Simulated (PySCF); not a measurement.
A molecule has these computed properties:

- orbital gap (B3LYP/def2-TZVP, PySCF; gas phase, geometry r2SCAN-D4/def2-SVP) = 5.43 eV
- mean static polarisability (PBE/def2-TZVP, PySCF; gas phase, geometry B3LYP-D3(BJ)/def2-SVP) = 85.0 bohr³
- highest occupied level (PBE/def2-TZVP, PySCF; gas phase, geometry B3LYP-D3(BJ)/def2-SVP) = -5.62 eV
- orbital gap (PBE/def2-TZVP, PySCF; gas phase, geometry B3LYP-D3(BJ)/def2-SVP) = 3.49 eV
- dipole moment (PBE/def2-TZVP, PySCF; gas phase, geometry B3LYP-D3(BJ)/def2-SVP) = 1.53 D
- highest occupied level (B3LYP/def2-TZVP, PySCF; gas phase, geometry r2SCAN-D4/def2-SVP) = -6.74 eV
- highest occupied level (PBE/def2-TZVP, PySCF; gas phase, geometry r2SCAN-D4/def2-SVP) = -5.66 eV
- mean static polarisability (B3LYP/def2-TZVP, PySCF; gas phase, geometry r2SCAN-D4/def2-SVP) = 81.3 bohr³
- dipole moment (B3LYP/def2-TZVP, PySCF; gas phase, geometry r2SCAN-D4/def2-SVP) = 1.66 D

Q: Which substance is it?
(A) C4H8OS (SMILES C[C@H]1O[C@H](C)S1)
(B) HF2IOSi (SMILES O[Si](F)(F)I)
(C) C4H10OSi (SMILES CC1([SiH2]O)CC1)
(D) C2H7NOSi2 (SMILES CC1=N[SiH2]O[SiH2]1)

A: D, C2H7NOSi2 (SMILES CC1=N[SiH2]O[SiH2]1). The others differ: HF2IOSi (SMILES O[Si](F)(F)I) has orbital gap 5.42 eV (PBE/def2-TZVP, PySCF) and orbital gap 6.98 eV (B3LYP/def2-TZVP, PySCF; gas phase, geometry B3LYP-D3(BJ)/def2-SVP); C4H10OSi (SMILES CC1([SiH2]O)CC1) has orbital gap 6.01 eV (PBE/def2-TZVP, PySCF) and orbital gap 7.68 eV (B3LYP/def2-TZVP, PySCF; gas phase, geometry B3LYP-D3(BJ)/def2-SVP); C4H8OS (SMILES C[C@H]1O[C@H](C)S1) has dipole moment 0.39 D (PBE/def2-TZVP, PySCF) and mean static polarisability 72.9 bohr³ (PBE/def2-TZVP, PySCF).
